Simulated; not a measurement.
Relaxed hypothetical Ta (diamond):

```yaml
crystal:
  lattice:
    - [0.00000, 6.00347, 6.00347]
    - [3.00173, 3.00173, 6.00347]
    - [3.00173, 3.00173, 0.00000]
  atoms:
    - { symbol: Ta, position: [0.00000, 0.75000, 0.75000] }
    - { symbol: Ta, position: [0.50000, 0.75000, 0.75000] }
    - { symbol: Ta, position: [0.00000, 0.50000, 0.50000] }
    - { symbol: Ta, position: [0.50000, 0.50000, 0.50000] }
```

The atoms are displaced by Q × the pattern below (from a DFPT mode at X = (0.5, 0.5, 0.0), largest move 1; Q in Å), at fixed cell. It is one choice among 2 degenerate patterns. (q is in reciprocal vectors of the primitive cell; the cell shown is doubled to hold the pattern.)

```json
[
 {"atom": "Ta1", "x": "0.000", "y": "-1.000", "z": "0.000"},
 {"atom": "Ta2", "x": "0.000", "y": "1.000", "z": "0.000"},
 {"atom": "Ta3", "x": "-1.000", "y": "0.000", "z": "0.000"},
 {"atom": "Ta4", "x": "1.000", "y": "0.000", "z": "0.000"}
]
```

The numbers are results of PBEsol (plane waves to 420 eV, PAW, scalar-relativistic), not measurements. k mesh 13×13×13 (Γ-centred), Fermi-Dirac smearing 0.05 eV. With partly filled bands, energies and forces of such displacements shift with the k mesh and the smearing. Spin-orbit coupling is left out, though Ta is heavy. Ta is run without spin polarisation. Ta was placed on the diamond prototype; in this space group it isn't among the measured cells at hand, so it is a hypothetical phase, unless it forms under other conditions; the measured ambient cells at hand have space group No. 229. Ta was relaxed with its symmetry unable to fall.

```csv
Q (Å),−dE/dQ from forces (eV/Å)
-0.660,-6.276
-0.550,-7.410
-0.440,-7.932
-0.330,-7.532
-0.220,-5.934
-0.110,-3.252
0.000,0.000
0.110,3.252
0.220,5.934
0.330,7.532
0.440,7.932
0.550,7.410
0.660,6.276
```

What harmonic wavenumber does the curvature at Q = 0 give?

107i cm⁻¹. E″ = -30.43 eV/Å², M = Σ mᵢ|uᵢ|² = 723.8 u, ν̃ = 521.5·√(|E″|/M), imaginary since E″ < 0.

(For displaced atoms, the force is minus the slope of the energy, and its curvature is a force constant, which sets phonon frequencies.)
